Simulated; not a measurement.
An unnamed-code run. Input:

Unnamed-code input:
```yaml
crystal:
  lattice:
    - [2.7999880827, 0.0, 0.0]
    - [0.0, 2.7999880827, 0.0]
    - [0.0, 0.0, 4.3104413437]
  atoms:
    - { symbol: Ag, position: [0.0, 0.0, 0.0] }
    - { symbol: Ta, position: [0.5, 0.5, 0.5] }
kpoints:
  mp_grid: { grid: [15, 15, 10] }
basis: { xc_grid: 2 }
hamiltonian:
  xc: pbesol
  pseudopotentials: { kind: paw }
scf:
  occupations: { method: gaussian, width: 0.1 }
relax:
  f_tol: 0.002
  max_steps: 60
  cell: { stress_tol: 0.015 }
output: { eigenvalues: true }
```

Output (shortened):

```
Relaxation: its limit of steps is 60 (relax.max_steps)
Pseudopotentials: kind: paw
Pseudopotential: Ag, paw, valence charge 19
Pseudopotential: Ta, paw, valence charge 13
Functional definition: PBEsol
Crystal: 2 atoms, lattice volume = 33.794 Å³
Basis set: ecut = 420 eV, 683 PW (Γ), exchange–correlation on 40×40×60 points (8 copies of the dense FFT grid, shifted against one another)
Bands: 20, of which v1, the nominal top of the filled ones, is band 16 counted from 1 (15 counted from 0)
Symmetry: 16 space group operations
Space group: P4/mmm (ITA 123), of the structure as read, at distance tolerance 3.2e-5 Å
k-points: 216 of 2250
PAW frozen core: Ag, regenerated for the run's functional, and the local potential with it
PAW frozen core: Ta, regenerated for the run's functional, and the local potential with it
Initial wavefunctions: pseudopotential atomic-orbital guess
Eigensolver: davidson
Functional: x = pbesol(κ = 0.804, μ = 0.12345679012345678), c = pbesol(β = 0.046)
all-band conjugate gradients solve this SCF's bands
SCF 1 converged in 6 iterations: F = -17328.099069 eV  dr2 = 1.72e-8
relax step   1: F+E_penalty+E_count = -17328.09906854 eV  Δ(F+E_penalty+E_count) = +0.000e0 eV  max|allowed force component| = 0.0 eV/Å  Δτ_max = 0.0000 Å  P = -0.133 GPa  Ω = 33.794 Å³  (6 SCF iters, dr2 threshold 1.00e-7 eV, accepted)
density extrapolation: transplant  |δρ|_rms = 5.459e-2 e/Å³  SAD shift = 6.212e-3 e/Å³
Crystal: 2 atoms, lattice volume = 33.702 Å³
Initial density: handed on by an earlier stage of this run
Initial wavefunctions: those handed on with the density
SCF 2 converged in 5 iterations: F = -17328.099174 eV  dr2 = 8.17e-8
relax step   2: F+E_penalty+E_count = -17328.09917432 eV  Δ(F+E_penalty+E_count) = -1.058e-4 eV  max|allowed force component| = 0.0 eV/Å  Δτ_max = 0.0000 Å  P = +0.350 GPa  Ω = 33.702 Å³  energy of the carried Pulay correction = +3.149e-5 eV  (5 SCF iters, …
density extrapolation: transplant  |δρ|_rms = 5.479e-2 e/Å³  SAD shift = 5.455e-3 e/Å³
Crystal: 2 atoms, lattice volume = 33.775 Å³
SCF 3 converged in 5 iterations: F = -17328.099243 eV  dr2 = 2.77e-8
relax step   3: F+E_penalty+E_count = -17328.09924312 eV  Δ(F+E_penalty+E_count) = -6.879e-5 eV  max|allowed force component| = 0.0 eV/Å  Δτ_max = 0.0000 Å  P = -0.042 GPa  Ω = 33.775 Å³  energy of the carried Pulay correction = +1.077e-5 eV  (5 SCF iters, …
density extrapolation: transplant  |δρ|_rms = 5.474e-2 e/Å³  SAD shift = 1.585e-3 e/Å³
Crystal: 2 atoms, lattice volume = 33.768 Å³
SCF 4 converged in 4 iterations: F = -17328.099252 eV  dr2 = 2.70e-9
relax step   4: F+E_penalty+E_count = -17328.09925182 eV  Δ(F+E_penalty+E_count) = -8.699e-6 eV  max|allowed force component| = 0.0 eV/Å  Δτ_max = 0.0000 Å  P = -0.003 GPa  Ω = 33.768 Å³  energy of the carried Pulay correction = +1.222e-5 eV  (4 SCF iters, …
Crystal: 2 atoms, lattice volume = 33.768 Å³
Initial wavefunctions: pseudopotential atomic-orbital guess (no wavefunctions were taken with the density)
SCF 5 converged in 6 iterations: F = -17328.099243 eV  dr2 = 2.24e-13
relax step   5: F+E_penalty+E_count = -17328.09924257 eV  Δ(F+E_penalty+E_count) = +9.248e-6 eV  max|allowed force component| = 0.0 eV/Å  Δτ_max = 0.0000 Å  P = -0.003 GPa  Ω = 33.768 Å³  stress off target by 7.11e-3 GPa  SCF on the basis re-selected at this …
SCF converged after 6 iterations
Stability not checked: this state was not tested for a lower state beside it, because too few of the mixer's solves of this state at the end of the SCF gave a …
Free energy (F): -17328.099243 eV
Harris-Foulkes:  -17328.099243 eV  (|F-HF|=3.64e-12)
Internal energy: -17328.091280 eV  (E = F + TS)
E sigma→0 (E₀):  -17328.095261 eV
Entropy (-TS):   -0.007962 eV (-3.981 meV/atom)
Fermi energy:    19.255872 eV
--- Per-component energies (eV) ---
  E_band       = -317.244821
  E_kinetic    = 892.886387
  E_local      = -2847.292707  (includes V_loc(G=0)·N_el)
  E_nonlocal   = 96.894616
  E_hartree    = 1250.750184
  E_xc         = -401.738333
  E_vxc        = -439.662315  (∫ρ·V_xc dr)
  E_paw        = -12104.084772  (= ΣΔE_a)
  E_vpaw       = -521.571573  (= ΣTr[D̂ρ^β])
  E_aug_tail   = 0.000424  (compensation charges beyond the density's cutoff)
  E_ewald      = -4216.043465
  E_core_change = 0.536386  (= ΣΔE_core)
  E_smearing   = -0.007962  (= −TS)
  E_closure    =  0.000000  (closes the sum)
  Σ components = -17328.099243   (vs F -17328.099243, Δ=0.00e0)
--- Forces (eV/Å), atoms counted from 1 ---
  atom   1  Ag     0.00000000     0.00000000     0.00000000
  atom   2  Ta     0.00000000     0.00000000     0.00000000
  max |Σ_I F_I| component: 0.0 eV/Å
--- Stress (GPa, compression-positive) ---
       -0.000507       0.000000       0.000000
        0.000000      -0.000507       0.000000
        0.000000       0.000000      -0.007106
  P = ⅓ Tr σ = -0.0027 GPa (-0.027 kbar)
  The stress holds the Pulay correction. Without it, at fixed plane waves, as pw.x and ABINIT print it: P = -0.0535 GPa
  The stress includes an estimate of the error left by incomplete SCF convergence (largest component  0.0000 GPa; it does not cover the PAW one-centre terms).
--- Band table (eV; the first three rows and the last of 216) ---
  k-point 0: bands = ["-73.4620", "-48.6403", "-36.9669", "-36.8559", "-36.8559", "-15.3354", "-14.6090", "-14.6090", "10.5669", "12.4822", "12.6039", "14.4858", "14.4858", "15.2994", "17.1520", "17.7746", "20.2230", "22.9927", "22.9927", "24.6496"]
  k-point 1: bands = ["-73.4620", "-48.6403", "-36.9668", "-36.8559", "-36.8559", "-15.3374", "-14.6091", "-14.6091", "10.6807", "12.5155", "12.6182", "14.5027", "14.5027", "15.3008", "17.1180", "17.5421", "20.0466", "22.8719", "22.8719", "24.6432"]
  k-point 2: bands = ["-73.4620", "-48.6404", "-36.9665", "-36.8559", "-36.8559", "-15.3427", "-14.6094", "-14.6094", "11.0133", "12.6056", "12.6563", "14.5479", "14.5479", "15.3046", "16.8884", "17.0287", "19.6688", "22.5767", "22.5767", "24.6262"]
  k-point 215: bands = ["-73.4448", "-48.5147", "-36.9638", "-36.9637", "-36.9447", "-15.4313", "-15.4303", "-15.1365", "12.7468", "13.4766", "13.4975", "14.6584", "15.4271", "15.9584", "17.1411", "17.3120", "21.2291", "25.4574", "26.0144", "26.7582"]
  band table: 20 of 20 bands, residual norms ≤ 1.0e-3 eV
--- Relaxed structure (4 steps of the walk, 4 accepted, 1 SCFs on fresh bases) ---
  F+E_penalty+E_count = -17328.09924257 eV   max|allowed force component| = 0.0 eV/Å   (the final SCF, on the basis selected at the relaxed cell)
to start a new deck from the relaxed geometry:
  cell:  # Å, volume = 33.7679 Å³
    - [2.8049685149271446, 0.0, 0.0]
    - [0.0, 2.8049685149271446, 0.0]
    - [0.0, 0.0, 4.29188337961127]
  atoms:
    - { symbol: Ag, position: [0.0, 0.0, 0.0] }
    - { symbol: Ta, position: [0.5, 0.5, 0.5] }
```

Cost: very roughly 40 core-seconds on shared cores.

The start of the workflow was typed in or built on a structure type; neither database checked (COD, Materials Project) lists it. Its standing as an ambient phase is unchecked. The cell was relaxed with PBEsol under the symmetry of its start; whether a distortion lowers the energy is not shown. The run is not spin-polarised. Its formation energy is positive at this level, so the cell may be metastable or incomplete. Scalar-relativistic: spin–orbit coupling is off unless named, which matters more the heavier the elements.

Potentials: the later of the program's two PAW sets.

The unnamed code is a plane-wave DFT program.
